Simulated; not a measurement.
**Computed properties of CdIn$_{2}$O$_{4}$**

CdIn2O4:
```cif
data_Cd2In4O8
_chemical_formula_sum 'In4 Cd2 O8'
_space_group_name_H-M_alt 'P 1'
_space_group_IT_number 1
_cell_length_a 6.50606
_cell_length_b 6.50606
_cell_length_c 6.50606
_cell_angle_alpha 60.000
_cell_angle_beta 60.000
_cell_angle_gamma 60.000
loop_
_space_group_symop_operation_xyz
  'x, y, z'
loop_
_atom_site_label
_atom_site_type_symbol
_atom_site_fract_x
_atom_site_fract_y
_atom_site_fract_z
_atom_site_occupancy
In1 In 0.62500 0.62500 0.62500 1
In2 In 0.12500 0.62500 0.62500 1
In3 In 0.62500 0.12500 0.62500 1
In4 In 0.62500 0.62500 0.12500 1
Cd1 Cd 0.25000 0.25000 0.25000 1
Cd2 Cd 0.00000 0.00000 0.00000 1
O1 O 0.86188 0.86188 0.86188 1
O2 O 0.41437 0.86188 0.86188 1
O3 O 0.86188 0.41437 0.86188 1
O4 O 0.86188 0.86188 0.41437 1
O5 O 0.38812 0.38812 0.38812 1
O6 O 0.83563 0.38812 0.38812 1
O7 O 0.38812 0.83563 0.38812 1
O8 O 0.38812 0.38812 0.83563 1
```

Space group Fd-3m (No. 227), spinel; conventional cell a = 9.2010 Å, b = 9.2010 Å, c = 9.2010 Å, α = 90.00°, β = 90.00°, γ = 90.00°.

Method: DFT-r²SCAN with PAW potentials. The cell and atoms are relaxed at this level. Other levels are named where they apply.

**Cell and energy**

```yaml
volume_per_atom: 13.91 Å³
density: 6.92 g/cm³
Formation energy from the elements (no fitted shifts): -1674 meV/atom
```

**Electronic structure**

```yaml
band_gap: 1.57 eV (indirect)
valence_band_maximum: at L
conduction_band_minimum: at Γ
smallest_direct_gap_on_the_standard_path: 1.63 eV
electron_effective_mass: 0.20 mₑ (isotropic)
Electron effective mass with spin–orbit coupling: 0.20 mₑ (isotropic)
Hole effective mass with spin–orbit coupling: 1.3, 1.3, 7.1 mₑ (principal values)
HSE06 gap on the r²SCAN cell: 2.53 eV
Gap with spin–orbit coupling: 1.56 eV
```

**Mechanics**

```yaml
Bulk modulus (Birch–Murnaghan fit): 147 GPa
Pressure derivative B′: 4.6
```

**Charges**

```yaml
bader_charges: In +1.93, Cd +1.28, O -1.29 e
```

Symmetry was held in the r²SCAN relaxation. The references are the lowest solids computed at this level, not always the standard phases (solids in place of the gases). Spin–orbit coupling is left out wherever it is not named.

Potentials: the later of the program's two PAW sets.
